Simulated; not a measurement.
TaSi2 and its competing phases

These are results of an electronic-structure code, DFT PBE, scalar-relativistic, plane waves, PAW, not measurements. Settings: cutoff 420 eV, Γ-centred meshes spaced at most about 0.3 Å⁻¹, and about 0.25 Å⁻¹ or finer for metals (2π included), Gaussian smearing. No spin polarisation.

Energies over the elements count from the elements' standard structures at the same level, with no fitted energy shifts.

These are static total energies at zero pressure. Spin–orbit coupling, which can matter for Ta, is left out.

The competitors are the elements and 4 reference phases of this chemical system (from databases or known types: Ta2Si, Ta3Si, Ta5Si3, TaSi2), relaxed at the same level; other known phases may be missing.

The candidate was reached from: random cell.

```cif
data_structure
_symmetry_space_group_name_H-M 'R-3m:H'
_symmetry_Int_Tables_number 166
_cell_length_a 4.5279
_cell_length_b 4.5279
_cell_length_c 8.9227
_cell_angle_alpha 90.000
_cell_angle_beta 90.000
_cell_angle_gamma 120.000
_cell_volume 158.43
loop_
_atom_site_label
_atom_site_type_symbol
_atom_site_symmetry_multiplicity
_atom_site_Wyckoff_symbol
_atom_site_fract_x
_atom_site_fract_y
_atom_site_fract_z
_atom_site_occupancy
Ta1 Ta 3 b 0.33333 0.66667 0.16667 1
Si1 Si 6 c 0.33333 0.66667 0.87179 1
```

**Question.** Is it stable, and against what?

**Answer.** Not the lowest form: another structure of the same formula lies lower. Its formation energy is 0.362 eV/atom. The lowest competing phase at this composition is this:

```tsv
phase	space group	source	share of atoms	ΔE_f (eV/atom)
TaSi2	P6_422 (No. 181)	COD	1.0000	-0.479
```

The candidate lies 0.84 eV/atom above this phase. The candidate matches no cell in the subsets of the Crystallography Open Database and the Materials Project at hand. The margin is far too high for a likely synthesis.
